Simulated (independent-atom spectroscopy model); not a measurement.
# Nb₁₂InSn₃: neutron scattering length density

Material: Nb₁₂InSn₃, density 8.69 g/cm³ (from a DFT-relaxed cell). Calculated from tabulated bound coherent scattering lengths (real part) and cross sections, with absorption scaled as 1/v; nuclear scattering only. The compound holds a resonant absorber, so the scattering length and the 1/v rule are uncertain.

Input settings:

```yaml
task: "neutron"
elements: ["Nb", "In", "Sn"]
counts: [12, 1, 3]
density: 8.69   # g/cm^3
wavelength: 2.5   # A
hydrogen: "none present"
```

Wavelength 2.5 Å.

| Item | Value |
| --- | --- |
| Scattering length density | 3.54 × 10⁻⁶ Å⁻² |
| Critical q | 0.0133 Å⁻¹ |
| Absorption coefficient | 0.961 cm⁻¹ |
| Incoherent coefficient | 0.00209 cm⁻¹ |
| N × coherent cross section (no crystal structure) | 0.303 cm⁻¹ |
| 1/e length, absorption and incoherent | 10.4 mm |
| X-ray scattering length density at Cu Kα (rₑNΣf₁, Henke) | 64.2 × 10⁻⁶ Å⁻² |
